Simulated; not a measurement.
The relaxed structure here is a generated cell of Cs: the first start was made by placing the elements on the sites of a structure type, and the end was not matched to a known phase here, so it may be hypothetical. Known forms of Cs include space group No. 229.

The end point of a relaxation of Cs. Level of theory: r2SCAN (plane waves to 500 eV, PAW, scalar-relativistic).

```xyz
2
Lattice="-4.8420 4.8420 2.6621 4.8420 -4.8420 2.6621 4.8420 4.8420 -2.6621" Properties=species:S:1:pos:R:3 pbc="T T T"
Cs     0.0000     4.8420     1.3311
Cs     0.0000     0.0000     0.0000
```

Find the space group and the Wyckoff positions (tolerance 0.01 Å).

Space group I4₁/amd, origin choice 1 (No. 141); a = b = 9.684 Å, c = 5.324 Å, α = β = γ = 90.00°

| atom | site | symmetry | x | y | z |
|---|---|---|---|---|---|
| Cs | 4a | -4m2 | 0.0000 | 0.0000 | 0.0000 |

This is the AFLOW prototype A_tI4_141_a (A5, as in Sn).

```yaml
volume_per_atom: 124.83 Å³
density: 1.77 g/cm³
band_gap: zero (metallic)
Density of states at the Fermi level: about 1.3 states/eV/atom (0.05 eV Fermi–Dirac broadening, 10×10×10 k-mesh)
```

No spin polarisation in the result.

The run could not lower the symmetry of its start; a shaken copy of this end point relaxes with r2SCAN to P-1 (No. 2) at a tolerance of 0.01 Å, I4/mmm (No. 139) at 0.1 Å, 0.05 eV/atom lower.
